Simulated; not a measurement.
A starting guess for Al2Au:

```yaml
crystal:
  lattice:
    - [-1.67144, 1.67144, 4.09091]
    - [1.67144, -1.67144, 4.09091]
    - [1.67144, 1.67144, -4.09091]
  atoms:
    - { symbol: Au, position: [0.00000, 0.00000, 0.00000] }
    - { symbol: Al, position: [0.33530, 0.33530, 0.00000] }
    - { symbol: Al, position: [0.66470, 0.66470, 0.00000] }
```

Task: What pressure and largest force component does DFT-r²SCAN with PAW potentials find here?

Result: 10.5 GPa and 0.03 eV/Å.

Task: Cell and atoms are relaxed under the start's symmetry. What changes?

Result: The volume grows by 10.8 % and the energy changes by -129 meV/atom; space group I4/mmm. Structure at the end of this first relaxation, on a 14×14×14 k-mesh:
```yaml
crystal:
  lattice:
    - [-1.81874, 1.81874, 3.82669]
    - [1.81874, -1.81874, 3.82669]
    - [1.81874, 1.81874, -3.82669]
  atoms:
    - { symbol: Au, position: [0.00000, 0.00000, 0.00000] }
    - { symbol: Al, position: [0.33551, 0.33551, 0.00000] }
    - { symbol: Al, position: [0.66449, 0.66449, 0.00000] }
```

The cell is a constructed one: a structure type filled with these elements; neither database checked (COD, Materials Project) lists it. COD files the formula under space group No. 225, so this cell is another polymorph or a model. Its standing as an ambient phase is unchecked. The r²SCAN relaxation kept the symmetry of its start; its stability against distortions is not shown here. Spin–orbit coupling is left out wherever it is not named.

Potentials: the earlier of the program's two PAW sets. The files were generated under PBE; for other functionals the program regenerates the frozen cores, and for LDA and PBEsol the local potential too.
